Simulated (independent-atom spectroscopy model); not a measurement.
# Angle-resolved photoemission from 0.55 nm Zr on InP

Simulated: angle-resolved photoelectron peak ratio of a uniform film on a substrate, with effective attenuation lengths from TPP-2M inelastic mean free paths (nominal band gaps) corrected for elastic scattering by the single-scattering albedo, Dirac-Hartree-Slater cross sections, magic-angle geometry in the dipole approximation. Angles are from the surface normal. Film Zr (6.21 g/cm³) on InP (4.81 g/cm³), photon energy 9251.7 eV, peaks Zr 2s (film) and In 2p3/2 (substrate).

Attenuation lengths: 9.51 nm for the film peak in the film, 7.97 nm for the substrate peak in the film and 8.48 nm in the substrate.

The ratio is R = R∞·[1 − exp(−d/(L_f cos θ))]/exp(−d/(L_s cos θ)), with L_f and L_s the first two lengths and R∞ = 0.9527 the ratio of the bulk signals, which holds the third.

| emission angle (°) | film/substrate ratio |
| --- | --- |
| 0 | 0.0573 |
| 10 | 0.0583 |
| 20 | 0.0612 |
| 30 | 0.0666 |
| 40 | 0.0758 |
| 45 | 0.0825 |
| 50 | 0.0912 |
| 55 | 0.103 |
